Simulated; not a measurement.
Ta$_{3}$Ru: an elastic constant from a strain scan

Level of theory: DFT PBEsol, scalar-relativistic, plane waves, PAW. The runs took a 420 eV cutoff, a Γ-centred 14×14×14 mesh and Gaussian smearing (0.15 eV). Spin–orbit coupling is left out, which can shift energies with elements as heavy as these. No spin polarisation. Energies are free energies at this smearing, counted from the undisturbed cell; pressure is positive in compression.

The undisturbed cell (relaxed at this level; with this scan's settings it stands at 0.1 GPa; it needn't be the usual structure):

```yaml
crystal:
  lattice:
    - [0.00000, 3.19614, 3.19614]
    - [3.19614, 0.00000, 3.19614]
    - [3.19614, 3.19614, 0.00000]
  atoms:
    - { symbol: Ta, position: [0.25000, 0.25000, 0.25000] }
    - { symbol: Ta, position: [0.75000, 0.75000, 0.75000] }
    - { symbol: Ta, position: [0.50000, 0.50000, 0.50000] }
    - { symbol: Ru, position: [0.00000, 0.00000, 0.00000] }
```

The cell is strained by ε times the Voigt pattern (1, 1, 0, 0, 0, 0) (xx, yy, zz, yz, xz, xy; engineering shear) with fractional coordinates fixed. The cell holds 4 atoms in V0 = 65.30 Å³. The stress column is τ = (1/V0) dE/dε, got from the stress tensor σ (compression positive) at each point as −det(1 + εP) σ : P(1 + εP)⁻¹, with P the pattern as a tensor.

| ε | ΔE (meV/atom) | τ (GPa) |
| --- | --- | --- |
| -0.1000 | 750.735 | -166.904 |
| -0.0750 | 395.090 | -113.701 |
| -0.0500 | 164.444 | -68.709 |
| -0.0250 | 38.703 | -31.179 |
| 0.0000 | 0.000 | -0.232 |
| 0.0250 | 32.803 | 25.150 |
| 0.0500 | 124.072 | 45.744 |
| 0.0750 | 262.218 | 62.078 |
| 0.0875 | 345.705 | 68.879 |
| 0.1000 | ? | ? |

Q: Which combination of elastic constants does this scan measure, and how large is it?

A: For small ε, τ = τ0 + Kε with K = pᵀCp, which for this pattern is 2(C11 + C12) in the cubic axes. The parabola through τ at ε = -0.0250, 0 and 0.0250 has slope K = 1127 GPa at zero. The energies per cell, E = NΔE, of the same two points give K = 2[E(ε₊)/ε₊ − E(ε₋)/ε₋]/[(ε₊ − ε₋)V0] = 1123 GPa, in agreement.

Q: Predict the withheld row at ε = 0.1000 from the harmonic law, and compare.

A: ΔE = V0(τ0 ε + Kε²/2)/N = 571.582 meV/atom and τ = 112.43 GPa. The calculation gives 437.317 meV/atom and 74.84 GPa: the energy lies 23 % below the harmonic value, as bonds soften when stretched.

In a metal these slopes depend on the k mesh and the smearing.

Run times: 10 of the runs behind this (PBEsol single point; inputs of 4 atoms) needed 3.8 to 8.7 s of wall time each (median 7.4 s), on one thread of AMD EPYC 9R45 (Zen 5). Launch command: `dft run input.yaml --threads 1 --pin off --max-ram 2560MiB --backend cpu --events-out ev --progress --plain --runs-dir out`. The hosts were shared with other jobs. The program was a development build.
